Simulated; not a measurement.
Problem. Each is relaxed and computed with r²SCAN (plane waves, PAW). Which is the only one with a gap?
(A) InCl3, P6_3/mmc (In on 2d, Cl on 6h)
(B) InSb, P6_222 (In on 3d, Sb on 3c)
(C) SrCuSi, P6_3/mmc (Sr on 2a, Si on 2c, Cu on 2d)
(D) Sc2InC, P6_3/mmc (Sc on 4f, In on 2d, C on 2a)

Solution. A, InCl3, P6_3/mmc (In on 2d, Cl on 6h). InCl3: gap 3.56 eV (indirect); Sc2InC: metal; InSb: metal; SrCuSi: metal. Typed or built starts, not in the databases checked: InSb, P6_222 (In on 3d, Sb on 3c). Not the usual ambient phase: InSb, P6_222 (In on 3d, Sb on 3c). Standing as an ambient phase not checked: InCl3, P6_3/mmc (In on 2d, Cl on 6h); Sc2InC, P6_3/mmc (Sc on 4f, In on 2d, C on 2a); SrCuSi, P6_3/mmc (Sr on 2a, Si on 2c, Cu on 2d). Weakly bound layers, chains or molecules computed without a dispersion correction, so cells and soft constants are ill determined: InCl3, P6_3/mmc (In on 2d, Cl on 6h). Perhaps ordered models of mixed-site phases: SrCuSi, P6_3/mmc (Sr on 2a, Si on 2c, Cu on 2d). All cells were relaxed under the symmetry of their starts (and spin orders); stability against distortions was not tested throughout. Rows with no word on spin ran without spin polarisation. Spin–orbit coupling is left out wherever it is not named.

Potentials: the later of the program's two PAW sets.
